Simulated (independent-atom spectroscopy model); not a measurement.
# X-ray reflectivity of HfN / Si

Calculated: specular X-ray reflectivity by Parratt recursion with Névot-Croce roughness and Henke factors; no beam divergence or background; θ is the grazing angle of incidence, not 2θ. Photon energy 8047.8 eV; layers from the top.

| layer | density (g/cm³) | thickness (nm) | roughness of its top (nm) |
| --- | --- | --- | --- |
| HfN | 11.75 | 2.38 | 0.79 |
| Si | 2.33 | substrate | 0.76 |

(θ (°), log₁₀ R): (0.100, -0.02), (0.150, -0.03), (0.200, -0.06), (0.250, -0.38), (0.300, -0.61), (0.350, -0.79), (0.400, -0.95), (0.450, -1.09), (0.500, -1.23), (0.550, -1.36), (0.600, -1.49), (0.650, -1.62), (0.700, -1.75), (0.750, -1.88), (0.800, -2.01), (0.850, -2.15), (0.900, -2.28), (0.950, -2.42), (1.000, -2.57), (1.050, -2.71), (1.100, -2.87), (1.150, -3.02), (1.200, -3.19), (1.250, -3.36), (1.300, -3.54), (1.350, -3.72), (1.400, -3.92), (1.450, -4.13), (1.500, -4.34), (1.550, -4.58), (1.600, -4.83), (1.650, -5.11), (1.700, -5.42), (1.750, -5.78), (1.800, -6.22), (1.850, -6.79), (1.900, -7.46), (1.950, -7.34), (2.000, -6.99), (2.050, -6.80), (2.100, -6.71), (2.150, -6.67), (2.200, -6.68), (2.250, -6.71), (2.300, -6.77), (2.350, -6.84), (2.400, -6.94), (2.450, -7.04), (2.500, -7.16), (2.550, -7.28)

The reflectivity stays below one half from 0.25° on. Away from its ends the grid shows 1 minimum deeper than 0.02 in log₁₀ R, and log₁₀ R is -7.3 at 2.55°.
